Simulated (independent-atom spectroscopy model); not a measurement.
## Angle-resolved photoemission from 1.5 nm SnO₂ on GaAs

Model calculation of the angle-resolved photoelectron peak ratio of a uniform film on a substrate, with effective attenuation lengths from TPP-2M inelastic mean free paths (nominal band gaps) corrected for elastic scattering by the single-scattering albedo, Dirac-Hartree-Slater cross sections, magic-angle geometry in the dipole approximation. Angles are from the surface normal. Film SnO₂ (6.44 g/cm³) on GaAs (5.32 g/cm³), photon energy 1486.7 eV, peaks Sn 3d5/2 (film) and Ga 2p3/2 (substrate).

Attenuation lengths: 1.52 nm for the film peak in the film, 0.707 nm for the substrate peak in the film and 0.826 nm in the substrate.

The ratio is R = R∞·[1 − exp(−d/(L_f cos θ))]/exp(−d/(L_s cos θ)), with L_f and L_s the first two lengths and R∞ = 1.458 the ratio of the bulk signals, which holds the third.

```
emission angle (°)  film/substrate ratio
                 0                  7.62
                10                  7.95
                20                  9.05
                30                  11.5
                40                  16.8
                45                  22.0
                50                  31.0
                55                  48.3
```
